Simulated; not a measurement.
Pd: stiffness from a series of strains

```
CELL_PARAMETERS angstrom
0.00000 1.94490 1.94490
1.94490 0.00000 1.94490
1.94490 1.94490 0.00000
ATOMIC_POSITIONS crystal
Pd 0.00000 0.00000 0.00000
```

The cell is COD entry 9008478, as deposited and not checked against the literature; nothing was relaxed.

Spin polarisation is left out, and whether a magnetic state lies lower isn't shown here.

Computed with an electronic-structure code, DFT, PBEsol, all-electron LAPW, scalar-relativistic.

The runs use a Γ-centred 18×18×18 k mesh, Fermi–Dirac smearing of 0.05 eV, basis error target 0.25 meV/atom, no spin polarisation.

The strain is applied along the Cartesian axes of the cell as listed (the other components stay zero). Fractional coordinates are held (clamped ions).

σ is the change of stress from the unstrained cell, whose pressure is -2.26 GPa (positive in compression); in σ tension is positive, so slopes are stress–strain coefficients at that pressure. In a metal the k mesh adds noise.

Only quantities that a quadratic follows smoothly over the whole series are listed; rougher ones are left out.

```
εxx = εyy  σzz (GPa)  σxx (GPa)
  -0.0200      -7.67      -9.25
  -0.0100      -3.63      -4.33
   0.0000       0.00       0.00
   0.0200       6.16       7.13
```

**Question.** Fit the series and read off the stiffness at zero strain.

**Answer.** Least-squares fits y = p0 + p1 x + p2 x² to the rows give σzz (GPa): p1 = 346, p2 = -1900; σxx (GPa): p1 = 409, p2 = -2700. So 2 C12 = 346 GPa and C11 + C12 = 409 GPa.

**Question.** One run, at εxx = εyy = 0.0100, is withheld. Predict its row.

**Answer.** The fits give 3.27, 3.84; the run gave 3.25, 3.80.

Time and hardware: 5 timed runs behind this needed 17 to 45 s of wall time each (median 40 s), on one thread of Arm Neoverse V2 or Intel Xeon Platinum 8488C (Sapphire Rapids). Launch command: `dft run input.yaml --threads 1 --pin off --max-ram 3072MiB --backend cpu --events-out ev --progress --plain --runs-dir out`. The hosts were shared, so the times are rough. The program was a development build.
